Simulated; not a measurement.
WB:
```
CELL_PARAMETERS angstrom
      3.01536     0.00000     0.00000
     -1.50768     2.61138     0.00000
      0.00000     0.00000    32.00000
ATOMIC_POSITIONS crystal
  B  0.33333 0.66667 0.50000
  B  0.66667 0.33333 0.50000
  W  0.00000 0.00000 0.54528
  W  0.00000 0.00000 0.45472
```
The layer is periodic in x and y and isolated along z.

In-plane strain on the r²SCAN+D4-relaxed layer, atoms relaxed; r²SCAN+D4 (plane waves, PAW). Strained cells keep their symmetry and size, so buckling under compression is not allowed; words on stability below refer to the unstrained layer.

| strain x / y (%) | ΔE (meV/atom) | tension xx (N/m) | tension yy (N/m) | thickness (Å) | work function (eV) |
|---|---|---|---|---|---|
| -4 / -4 | 68.2 | -10.94 | -10.94 | 3.12 | 5.01 |
| -2 / -2 | [?] | [?] | [?] | [?] | [?] |
| -1 / 0 | 2.0 | -3.29 | -0.73 | 2.91 | 4.77 |
| 0 / 0 | 0.0 | 0.01 | 0.01 | 2.90 | 4.77 |
| 1 / 0 | 1.8 | 2.90 | 0.49 | 2.88 | 4.78 |
| 2 / 2 | [?] | [?] | [?] | [?] | [?] |
| 4 / 4 | 64.9 | 12.04 | 12.04 | 2.80 | 4.82 |

What belongs in the gaps?


- -2 / -2, ΔE (meV/atom): 20.3
- -2 / -2, tension xx (N/m): -8.73
- -2 / -2, tension yy (N/m): -8.73
- -2 / -2, thickness (Å): 2.95
- -2 / -2, work function (eV): 4.75
- 2 / 2, ΔE (meV/atom): 16.8
- 2 / 2, tension xx (N/m): 6.69
- 2 / 2, tension yy (N/m): 6.69
- 2 / 2, thickness (Å): 2.85
- 2 / 2, work function (eV): 4.79

Space group P6/mmm (hexagonal MBene M2B2-type). The layer was typed in or built on a layer type; whether it exists free-standing was not checked. The cell was relaxed with r²SCAN+D4 under the symmetry of its start; its stability against distortions is not shown here. The run is not spin-polarised. Spin–orbit coupling is left out wherever it is not named.

Potentials: the later of the program's two PAW sets.
